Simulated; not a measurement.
When phonons scatter at every half wavelength, the thermal conductivity falls to a floor that sound speeds and atom density alone fix.

sapphire serves as the reference. High-temperature limit of the Cahill–Pohl model. A layer 5 nm thick carries 1 GW/m².

Methods, by column: v_l, v_t, Young's modulus: PBE, elastic tensor, Hill average; volume per atom: PBE, relaxed cell; gap: PBE.

Not checked to be the ambient phase: ZnS (P6₃mc, hP16). 6H-SiC is a known polytype (moissanite). Spin–orbit coupling is left out unless named; it moves the gap of Ge3N4 by under 0.05 eV.

The figures follow from the printed values by these rules: κ_min = k_B n^(2/3)(v_l + 2v_t)/2.48 = 0.5567 (v_l + 2v_t)/V^(2/3); drop = flux × thickness/κ_min; relative value = κ_min/κ_min,ref.

```
crystal                        v_l (km/s)  v_t (km/s)  V (Å³/atom)  Young's modulus (GPa)  E_g (eV)  κ_min (W/(m·K))  temperature drop (K)  κ_min (relative)
-----------------------------  ----------  ----------  -----------  ---------------------  --------  ---------------  --------------------  ----------------
6H-SiC                              12.05        7.65        10.50                    432      2.02            3.175                   1.6              1.06
Ge3N4 (P6₃/m)                        7.40        3.93        12.73                    205      1.82            1.013                   4.9              0.34
sapphire (α-Al2O3), reference       10.48        6.14         8.76                    361      5.85            2.982                   1.7              1.00
ZnS (P6₃mc, hP16)                    5.32        2.88        20.17                   85.9      2.03            0.832                   6.0              0.28
```

Question: In one row the value of «κ_min (W/(m·K))» was worked out wrongly and carried along the row. Which row, and what follows once it is corrected?

Answer: The row of Ge3N4 shows 1.013. From its own inputs, κ_min = 0.5567 × (7.40 + 2 × 3.93)/12.73^(2/3) = 1.558 W/(m·K). Carried on: temperature drop: 1 GW/m² × 5 nm/1.558 = 3.2 K; relative κ_min: 1.558/2.982 = 0.52. The other rows agree with the rules.

With the correction: In order of relative κ_min, lowest first: ZnS (P6₃mc, hP16) (0.28 ± 0.012), Ge3N4 (0.52 ± 0.023), sapphire (1.00 ± 0.044) ≈ 6H-SiC (1.06 ± 0.047). The ± follows from allowances picked for this note (v_l 5 %, v_t 5 %, volume per atom 4 %), carried to first order and added in quadrature, each row's own inputs moving alone; ≈ joins neighbours closer than their two ± added in quadrature. At the edge of that rule, so that a last digit could turn the call: sapphire and 6H-SiC. 2 of the 3 others lie clearly below the reference on this figure.

κ_min estimates the floor for disordered forms near or above the Debye temperature; it is no prediction for the crystal, which as a rule conducts more, and far more where bonds are stiff. Only crystals with gaps over 1.2 eV at this level were drawn, so that electrons carry little heat when undoped. Where several phases of a formula are at hand, those over 0.1 eV/atom above the lowest were not drawn (by r²SCAN where it compared them, else by the largest value; a layered or molecular lowest phase counts only with a dispersion term); other phases could lie lower still. Crystals of Pb, Bi, Tl or Hg, those whose gap spin–orbit coupling moves by over 0.3 eV, and those of Te, I or Sb with no such test at hand were not drawn. Rows were sampled with a lean to familiar crystals, related or not, whatever their agreement with measurement; tables with many equal figures were not kept. Limits of the draw: no hydrogen; for moduli and speeds, an anisotropy index under 2.5, no layered crystals; no unfamiliar magnets, and cubic perovskites only if shown or known to be stable. As a rule kept out of such tables: 4f compounds, open-shell compounds run without a Hubbard term, cells found unstable in the tests at hand, cells close to a higher symmetry, and runs set to a pressure or over 12 % in volume from the crystal's fullest run.
